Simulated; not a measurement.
A starting guess for Pb:

```yaml
crystal:
  lattice:
    - [0.00000, 2.47500, 2.47500]
    - [2.47500, 0.00000, 2.47500]
    - [2.47500, 2.47500, 0.00000]
  atoms:
    - { symbol: Pb, position: [0.00000, 0.00000, 0.00000] }
```

What pressure does LDA in a plane-wave PAW code find here?

-2.2 GPa.

Cell and atoms are relaxed under the start's symmetry. What changes?

The volume shrinks by 4.5 % and the energy changes by -10 meV/atom; space group Fm-3m. Structure at the end of this first relaxation, on a coarse k-mesh:
```yaml
crystal:
  lattice:
    - [0.00000, 2.43761, 2.43761]
    - [2.43761, 0.00000, 2.43761]
    - [2.43761, 2.43761, 0.00000]
  atoms:
    - { symbol: Pb, position: [0.00000, 0.00000, 0.00000] }
```

Symmetry was held in the LDA relaxation. Scalar-relativistic: spin–orbit coupling is off unless named, which matters more the heavier the elements.

Potentials: the later of the program's two PAW sets.
